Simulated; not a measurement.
InI:
```yaml
crystal:
  lattice:
    - [2.34200, -6.12956, 0.00000]
    - [2.34200, 6.12956, 0.00000]
    - [0.00000, 0.00000, 4.59169]
  atoms:
    - { symbol: In, position: [0.40347, 0.59653, 0.75000] }
    - { symbol: In, position: [0.59653, 0.40347, 0.25000] }
    - { symbol: I, position: [0.14537, 0.85463, 0.75000] }
    - { symbol: I, position: [0.85463, 0.14537, 0.25000] }
```

Relaxed with LDA. Special points in fractions of this cell's reciprocal vectors: Γ (0.000, 0.000, 0.000); Y (-0.500, 0.500, 0.000); C0 (-0.286, 0.714, 0.000); Σ0 (0.286, 0.286, 0.000); Z (0.000, 0.000, 0.500); A0 (0.286, 0.286, 0.500); E0 (-0.286, 0.714, 0.500); T (-0.500, 0.500, 0.500); S (0.000, 0.500, 0.000); R (0.000, 0.500, 0.500).

Task: List the band energies nearest the valence-band maximum at these points for DFT-LDA with spin–orbit coupling with PAW potentials.

Result: In eV from the valence-band maximum; about four levels below and three above (degenerate sets whole), none deeper than 8.9 eV; points with the same levels are listed once.

```csv
k,below,above
Γ,-1.85 -1.85 -0.82 -0.82,3.40 3.40 3.40 3.40
Y,-1.19 -1.19 -0.96 -0.96,1.17 1.17 2.90 2.90
C0,-1.14 -1.14 0.00 0.00,1.30 1.30 1.80 1.80
Z,-0.70 -0.70 -0.70 -0.70,1.44 1.44 1.44 1.44
A0,-1.89 -1.89 -1.61 -1.61,2.06 2.06 2.27 2.27
T,-0.97 -0.97 -0.97 -0.97,1.68 1.68 1.68 1.68
S,-0.78 -0.78 -0.18 -0.18,1.38 1.38 1.82 1.82
R,-1.64 -1.64 -1.64 -1.64,2.22 2.22 2.22 2.22
```

Space group Cmcm. The first step of the workflow began from a Materials Project structure, measured or hypothetical; the Crystallography Open Database files this formula in space group No. 63, but the cells were not matched. Whether it is the stable phase at ambient conditions was not checked. The LDA relaxation kept the symmetry of its start; whether a distortion lowers the energy is not shown. A crystal of weakly bound layers computed without a dispersion correction: the cell and the soft elastic constants depend strongly on that.

Potentials: the later of the program's two PAW sets.
